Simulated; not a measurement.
Data:

RbCl (CsCl type, space group No. 221), a = b = c = 3.933 Å, α = β = γ = 90.00°.

This is the r²SCAN-relaxed structure.

All from the unnamed program at the r²SCAN level (PAW), unless another level is named. Estimate the formation energy from the elements (no fitted shifts).

-2.15 eV/atom.

What about the band gap?

5.76 eV (indirect).

Next, the weight of the valence-edge state by species (Voronoi cells)?

Cl 98 %.

Space group Pm-3m (CsCl type). The first step of the workflow began from a Materials Project structure, measured or hypothetical; the Crystallography Open Database files this formula in space group No. 221, but the cells were not matched. It is not the phase usual at ambient conditions (space group No. 225). Symmetry was held in the r²SCAN relaxation; phonons on a q-mesh show no instability. The references are the lowest solids computed at this level, not always the standard phases (solids in place of the gases). Scalar-relativistic: spin–orbit coupling is off unless named, which matters more the heavier the elements.

Potentials: the later of the program's two PAW sets.
